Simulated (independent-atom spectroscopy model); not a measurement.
X-ray fluorescence of KNa₃H₄

Material: KNa₃H₄, density 1.388 g/cm³ (from a DFT-relaxed cell). Calculated with the Sherman equation for a thick sample under monochromatic light: primary fluorescence only, ideal detector. Only a fixed set of main lines is modelled (Kα, Kβ; from Sc Lℓ, Lη, Lα, Lβ1-4,6,15, Lγ1-3; from Gd Mα and Mβ, which are rough), and Siegbahn partners within 80 eV are merged at their weighted mean. Lines under 1 keV or 0.3 % are left out.

Input settings:

```yaml
task: "xrf"
elements: ["K", "Na", "H"]
counts: [1, 3, 4]
density: 1.388   # g/cm^3
photon_energy: 20.216   # keV
incidence_angle: 45   # deg
take_off_angle: 45   # deg
```

Conditions: 20.216 keV photons, incidence 45°, take-off 45° from the surface.

```
energy (keV)  assignment  relative intensity  depth (μm)
       1.041    Na Kα1,2                0.93         3.1
       3.313     K Kα1,2               100.0          17
       3.590     K Kβ1,3                14.4          21
```

The depth is the 1/e sampling depth of each line in this geometry.

No peak is listed for H: its lines are not excited, lie outside the range or fall under the cut.
